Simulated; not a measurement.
Input:

ZrS$_{2}$:
```
ZrS2
1.0
    3.68550     0.00000     0.00000
   -1.84275     3.19174     0.00000
    0.00000     0.00000     6.76283
Zr S
1 2
Direct
  0.00000   0.00000   0.00000
  0.33333   0.66667   0.21413
  0.66667   0.33333   0.78587
```

This is the PBE-relaxed structure. Tensor components refer to the Cartesian frame of this cell.

Q: All from PBE (plane waves, PAW), unless another level is named. Estimate the smallest direct gap on the standard path.

A: 1.69 eV.

Q: And the formation energy from the elements (no fitted shifts)?

A: -1.57 eV/atom.

Q: Give the hole effective mass, band 1 of 2 at the edge.

A: 0.43 along x, 15 along z (mₑ).

Space group P-3m1 (CdI2 type). Symmetry was held in the PBE relaxation. No spin polarisation was allowed. The volume lies over 15 % above that of the usual cell of this phase: another minimum, or an error of the functional. A crystal of weakly bound layers computed without a dispersion correction: the cell and the soft elastic constants depend strongly on that. The references are the lowest solids computed at this level, not always the standard phases. Spin–orbit coupling is left out wherever it is not named.

Potentials: the later of the program's two PAW sets.
